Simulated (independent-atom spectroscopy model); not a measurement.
Calculated for a thin film: kinematic factor at the mean atomic weight, Rutherford cross section in the laboratory frame with L'Ecuyer screening, area = atoms × cross section. Energy loss, isotope splitting and nuclear resonances are left out, resolution is ideal, and atoms about as light as the ion give no peak. Conditions: 2 MeV ⁴He ions, scattering angle 150°.

Problem. Which composition gives this spectrum?

```csv
energy (keV),relative intensity
1614,7.8
1819,100.0
```

In this model the signal per atom, relative to the largest, is 0.235 for the peak at 1614, 1.00 for the peak at 1819.

A. Gd₃Ga₂
B. GdGa₆
C. GdGa₃
D. Gd₃Ga

Solution. D. Assignments: 1614 Ga, 1819 Gd. Intensity over signal per atom gives Ga 7.8/0.235 ≈ 33, Gd 100.0/1.00 ≈ 100, in the ratio 1 : 3.
